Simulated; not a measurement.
A starting guess for SnGe:

```xyz
2
Lattice="3.6854 0.0000 0.0000 -1.8427 3.1917 0.0000 0.0000 0.0000 3.5968" Properties=species:S:1:pos:R:3 pbc="T T T"
Sn     0.0000     0.0000     0.0000
Ge     1.8427     1.0639     1.7984
```

Q: What pressure does PBEsol in a plane-wave PAW code find here?

A: 8.4 GPa.

Q: Cell and atoms are relaxed under the start's symmetry. What changes?

A: The volume grows by 11.0 % and the energy changes by -55 meV/atom; space group P-6m2. Structure at the end of this first relaxation, on a coarse k-mesh:
```xyz
2
Lattice="3.8296 0.0000 0.0000 -1.9148 3.3165 0.0000 0.0000 0.0000 3.6978" Properties=species:S:1:pos:R:3 pbc="T T T"
Sn     0.0000     0.0000     0.0000
Ge     1.9148     1.1055     1.8489
```

The cell is a constructed one: a structure type filled with these elements; neither database checked (COD, Materials Project) lists it. Whether it is the stable phase at ambient conditions was not checked. The PBEsol relaxation kept the symmetry of its start; its stability against distortions is not shown here. Spin–orbit coupling is left out wherever it is not named.

Potentials: the later of the program's two PAW sets.
